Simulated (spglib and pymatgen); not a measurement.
Space group Pm-3m (No. 221); a = b = c = 4.126 Å, α = β = γ = 90.00°

```json
[
 {"atom": "Rb", "site": "1a", "symmetry": "m-3m", "x": "0.0000", "y": "0.0000", "z": "0.0000"},
 {"atom": "Br", "site": "1b", "symmetry": "m-3m", "x": "0.5000", "y": "0.5000", "z": "0.5000"}
]
```

Question: Decompose the zone-centre vibrations into irreducible representations and say which are IR or Raman active.

Answer: Point group m-3m, 2 atoms in the primitive cell, 6 modes. Γ = 2T1u. Acoustic: T1u. IR active: T1u. Raman active: none. Silent: none. (Labels as in phonopy's character tables, standard setting.)

Structure: Materials Project mp-23303, relaxed with DFT. Worked out with spglib and pymatgen to 0.01 Å.
